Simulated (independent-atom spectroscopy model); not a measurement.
# X-ray reflectivity of W / In₂O₃ / Hf / TiN / GaN

Simulated: specular X-ray reflectivity by Parratt recursion with Névot-Croce roughness and Henke factors; no beam divergence or background; θ is the grazing angle of incidence, not 2θ. Photon energy 10000 eV; layers from the top.

| layer | density (g/cm³) | thickness (nm) | roughness of its top (nm) |
| --- | --- | --- | --- |
| W | 19.13 | 4.29 | 0.84 |
| In₂O₃ | 6.58 | 16.2 | 0.27 |
| Hf | 13.13 | 8.53 | 0.33 |
| TiN | 4.6 | 12.1 | 0.83 |
| GaN | 6.15 | substrate | 0.33 |

```tsv
θ (°)	log₁₀ R
0.07	-0.01
0.09	-0.01
0.11	-0.02
0.13	-0.02
0.15	-0.02
0.17	-0.03
0.19	-0.03
0.21	-0.04
0.23	-0.05
0.25	-0.06
0.27	-0.07
0.29	-0.11
0.31	-0.32
0.33	-0.22
0.35	-0.19
0.37	-0.30
0.39	-0.61
0.41	-0.68
0.43	-0.49
0.45	-0.49
0.47	-0.62
0.49	-0.83
0.51	-0.95
0.53	-0.99
0.55	-1.09
0.57	-1.21
0.59	-1.26
0.61	-1.25
0.63	-1.29
0.65	-1.39
0.67	-1.61
0.69	-1.97
0.71	-2.34
0.73	-2.19
0.75	-2.01
0.77	-2.02
0.79	-2.21
0.81	-2.55
0.83	-2.99
0.85	-3.42
0.87	-3.93
0.89	-4.78
0.91	-5.67
0.93	-5.53
0.95	-5.28
0.97	-5.37
0.99	-4.57
1.01	-3.68
1.03	-3.20
1.05	-2.97
```

The reflectivity stays below one half from 0.39° on. Away from its ends the grid shows 5 minima deeper than 0.02 in log₁₀ R, and log₁₀ R is -3.0 at 1.05°.
